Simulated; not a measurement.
SrTiO$_{3}$:
```cif
data_O6Sr2Ti2
_chemical_formula_sum 'Sr2 Ti2 O6'
_space_group_name_H-M_alt 'P 1'
_space_group_IT_number 1
_cell_length_a 5.45291
_cell_length_b 5.45291
_cell_length_c 5.45291
_cell_angle_alpha 120.264
_cell_angle_beta 120.264
_cell_angle_gamma 89.543
loop_
_space_group_symop_operation_xyz
  'x, y, z'
loop_
_atom_site_label
_atom_site_type_symbol
_atom_site_fract_x
_atom_site_fract_y
_atom_site_fract_z
_atom_site_occupancy
Sr1 Sr 0.75000 0.25000 0.50000 1
Sr2 Sr 0.25000 0.75000 0.50000 1
Ti1 Ti 0.00000 0.00000 0.00000 1
Ti2 Ti 0.50000 0.50000 0.00000 1
O1 O 0.77742 0.27742 0.05483 1
O2 O 0.22258 0.72258 0.94517 1
O3 O 0.27742 0.22258 0.50000 1
O4 O 0.72258 0.77742 0.50000 1
O5 O 0.75000 0.75000 0.00000 1
O6 O 0.25000 0.25000 0.00000 1
```

Relaxed with LDA.

### Question
Decompose the optical modes at the zone centre into irreducible representations, and say which are infrared and Raman allowed.

### Answer
Point group 4/mmm: Γ_opt = A1g + A1u + 2A2g + 3A2u + B1g + B1u + 2B2g + 3Eg + 5Eu. Infrared: A2u, Eu. Raman: A1g, B1g, B2g, Eg.

### Question
Assign frequencies (DFPT, the unnamed program at the LDA level (PAW); without the LO–TO term).

### Answer
Eg 44, Eu 56, A2u 65, A1g 142, Eg 144, B2g 150, Eu 170, A2u 179, Eu 248, B1u 261, A1u 434, B2g 437, Eg 438, Eu 439, A2g 492, B1g 503, Eu 542, A2u 546, A2g 844 cm⁻¹.

Subscripts of B labels follow the axes of the standard setting.

Space group I4/mcm. The workflow started from a Materials Project entry (that database holds measured and hypothetical structures alike); the Crystallography Open Database files this formula in space group No. 140, but the cells were not matched. It is not the phase usual at ambient conditions (space group No. 221). The LDA relaxation kept the symmetry of its start; its stability against distortions is not shown here. The run is not spin-polarised.

Potentials: the later of the program's two PAW sets.
